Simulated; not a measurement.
Relaxed Cu3N (ReO3 type, space group Pm-3m):

```yaml
crystal:
  lattice:
    - [3.78721, 0.00000, 0.00000]
    - [0.00000, 3.78721, 0.00000]
    - [0.00000, 0.00000, 3.78721]
  atoms:
    - { symbol: N, position: [0.00000, 0.00000, 0.00000] }
    - { symbol: Cu, position: [0.50000, 0.00000, 0.00000] }
    - { symbol: Cu, position: [0.00000, 0.00000, 0.50000] }
    - { symbol: Cu, position: [0.00000, 0.50000, 0.00000] }
```

Scan: atom 1 (N, nearest neighbour Cu at 1.894 Å; its periodic images, 3.8 Å or more away, move with it) is displaced along Cartesian x, direction (1.000, 0.000, 0.000) in Cartesian axes, by s. The other atoms stay.

Calculation: r2SCAN (plane waves to 500 eV, PAW, scalar-relativistic). k mesh 7×7×7 (Γ-centred), Fermi-Dirac smearing 0.05 eV. E stands for the smeared free energy. Cu3N is run without spin polarisation. Cu3N was relaxed with its symmetry unable to fall. ΔE is measured from the undisplaced structure.

```csv
s (Å),ΔE (meV/cell)
-0.190,377
-0.152,234
-0.114,128
-0.076,56
-0.038,14
0.000,0
0.038,14
0.076,56
0.114,128
0.152,234
0.190,377
```

**Question.** What force constant k = d²E/ds² at s = 0 does the table give?

**Answer.** 19 eV/Å². It is the second difference of the nearest points, corrected with the next pair.

**Question.** With k = 19.07 eV/Å² from the forces, is the well harmonic out to s = 0.190 Å?

**Answer.** ½ks² = 344 meV/cell against the computed 377 meV/cell, so the well is stiffer than harmonic there.

(For displaced atoms, the force is minus the slope of the energy, and its curvature is a force constant, which sets phonon frequencies.)
